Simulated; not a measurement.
TaN in space group P-6m2 (No. 187; Ta on 1a, N on 1f) at seven volumes, the unnamed program at the HSE06 level (PAW), shape and atoms relaxed at each. One row is withheld.

```tsv
V (Å³/atom)	P (GPa)
9.709	42.85
10.029	26.26
10.350	?
10.670	0.02
10.990	-10.31
11.310	-19.12
11.630	-26.63
```

Problem. Fit the shown pressures and predict the withheld one.

Solution. P = (3/2)B₀(x^(7/2) − x^(5/2))[1 + (3/4)(B′ − 4)(x − 1)] with x = (V₀/V)^(2/3). Least squares on the six rows gives V₀ = 10.670 Å³/atom, B₀ = 371 GPa, B′ = 4.25. At V = 10.350, x = 1.0205 and P = 12.05 GPa. The run itself gave 12.10 GPa.

A made-up cell: these elements were put on the sites of a structure type; the Crystallography Open Database files this formula in space group No. 187, but the cells were not matched. It is not the phase usual at ambient conditions, which is hexagonal ε-TaN. Symmetry was held in the HSE06 relaxation; its stability against distortions is not shown here. No spin polarisation was allowed. The hybrid run found no gap, on a coarse k-mesh. Spin–orbit coupling is left out wherever it is not named.

Potentials: the later of the program's two PAW sets.
